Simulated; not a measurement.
TaP (space group I4_1md)

```
TaP
1.0
   -1.64552     1.64552     5.60151
    1.64552    -1.64552     5.60151
    1.64552     1.64552    -5.60151
Ta P
2 2
Direct
  0.99933   0.49933   0.50000
  0.24933   0.24933   0.00000
  0.41667   0.91667   0.50000
  0.66667   0.66667   0.00000
```

Calculation: LDA (plane waves to 420 eV, PAW, scalar-relativistic). Harmonic phonons by density-functional perturbation theory on a 20×20×20 k mesh, in cm⁻¹ and rounded to 5; i marks imaginary ones, q is in fractions of the reciprocal vectors of the cell shown, and the three acoustic modes at Γ are left out. At this level the bands of TaP touch or barely overlap. Spin-orbit coupling is left out, though Ta is heavy. TaP is run without spin polarisation. TaP was relaxed with its symmetry unable to fall. This structure of TaP comes from the Materials Project and wasn't matched to a measured cell, so whether it has been observed is unchecked.

Task: Does any mode at Γ, N = (0.5, 0.0, 0.0), X = (0.5, 0.5, 0.0), M = (0.5, 0.5, 0.5) come out imaginary?

Result: No imaginary mode at these points (lowest 75 cm⁻¹ at M = (0.5, 0.5, 0.5)); other wave vectors were not tested.

Task: List the wavenumbers at Γ, N = (0.5, 0.0, 0.0), X = (0.5, 0.5, 0.0), M = (0.5, 0.5, 0.5), with degeneracies.

Result: 
```csv
q,wavenumbers (cm⁻¹)
Γ,"145 (×2), 190, 340 (×2), 375, 385 (×2), 415"
"N = (0.5, 0.0, 0.0)","130, 145, 155, 165, 175, 185, 315, 345, 375, 390, 395, 445"
"X = (0.5, 0.5, 0.0)","135 (×2), 150 (×2), 170 (×2), 365 (×2), 385 (×2), 425 (×2)"
"M = (0.5, 0.5, 0.5)","75 (×2), 125 (×2), 140 (×2), 340 (×2), 390 (×2), 390 (×2)"
```
